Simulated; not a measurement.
The end point of a relaxation of TiCo. Space group Pm-3m (No. 221), AFLOW prototype AB_cP6_221_c_d (as in NbO). Method: PBEsol (plane waves to 420 eV, PAW, scalar-relativistic).

```cif
data_Co3Ti3
_chemical_formula_sum 'Ti3 Co3'
_space_group_name_H-M_alt 'Pm-3m'
_space_group_IT_number 221
_space_group_name_Hall '-P 4 2 3'
_cell_length_a 4.51984
_cell_length_b 4.51984
_cell_length_c 4.51984
_cell_angle_alpha 90.000
_cell_angle_beta 90.000
_cell_angle_gamma 90.000
loop_
_atom_site_label
_atom_site_type_symbol
_atom_site_symmetry_multiplicity
_atom_site_Wyckoff_symbol
_atom_site_fract_x
_atom_site_fract_y
_atom_site_fract_z
_atom_site_occupancy
Ti1 Ti 3 c 0.00000 0.50000 0.50000 1
Co1 Co 3 d 0.00000 0.00000 0.50000 1
```

### Question
Give the magnetic moment at the level PBEsol.

### Answer
Zero (the starting moments vanished).

No spin polarisation in the result: the starting moments vanished. A magnetic state may lie lower.

The run could not lower the symmetry of its start; a shaken copy of this end point relaxes with PBEsol to Pm (No. 6), 0.93 eV/atom lower.

The first start was generated by placing the elements on the sites of a structure type. Materials Project lists a structure of TiCo in the same space group, Pm-3m (No. 221); the sites were not compared with it, nor with measured phases.
